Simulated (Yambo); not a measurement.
Yambo run on OH₂ (space group I4_1/amd, No. 141). The wavefunctions are LDA (Quantum ESPRESSO, PseudoDojo norm-conserving, 84 Ry, no spin-orbit coupling) ones on a 4×4×4 mesh (16 occupied bands); a = 4.7118 Å, b = 4.7118 Å, c = 4.7118 Å, α = 120.87°, β = 120.87°, γ = 88.49°.

Yambo input:

```
rim_cut
gw0
dyson
el_el_corr
HF_and_locXC
ppa
em1d
RandQpts= 1000000
RandGvec= 1 Ry
EXXRLvcs= 84 Ry
VXCRLvcs= 336 Ry
Chimod= "HARTREE"
% BndsRnXp
 1 | 76 |
%
NGsBlkXp= 2 Ry
% LongDrXp
 1.0 | 1.0 | 1.0 |
%
PPAPntXp= 27.2114 eV
% GbndRnge
 1 | 76 |
%
GTermKind= "BG"
DysSolver= "n"
ExtendOut
% QPkrange
 1 | 1 | 16 | 17 |
 13 | 13 | 16 | 16 |
%
```

k points by index: 1 = Γ, 13 = Z.

Resulting energies as the program prints them:

```
#    K-point    Band    Eo [eV]    E [eV]    E-Eo [eV]    Vxc [eV]    Vnlxc [eV]    Sc|Eo [eV]    Sc|E [eV]    dSc/dw|Eo [eV]    Re(Z)    Im(Z)
#
    1    16    -0.300856    -2.523070    -2.222215    -19.35513    -25.59167    3.609826    4.014322    -4.952846    0.846013    -0.001031
    1    17    5.297003    6.731021    1.434018    -11.91459    -7.035822    -3.247012    -3.444749    -3.751978    0.878825    -0.735926E-3
    13    16    0.000000    -2.249152    -2.249152    -19.57747    -25.89739    3.661575    4.070767    -4.950339    0.846079    -0.001020
```
(The two width columns are left out.) Convergence of these settings isn't established.

Geometry of the Materials Project entry, not relaxed at this level.

The distance between layers or molecules is the database entry's, not relaxed here. Functionals without dispersion can leave it too large, which widens gaps and weakens the response across layers: the numbers belong to this cell.
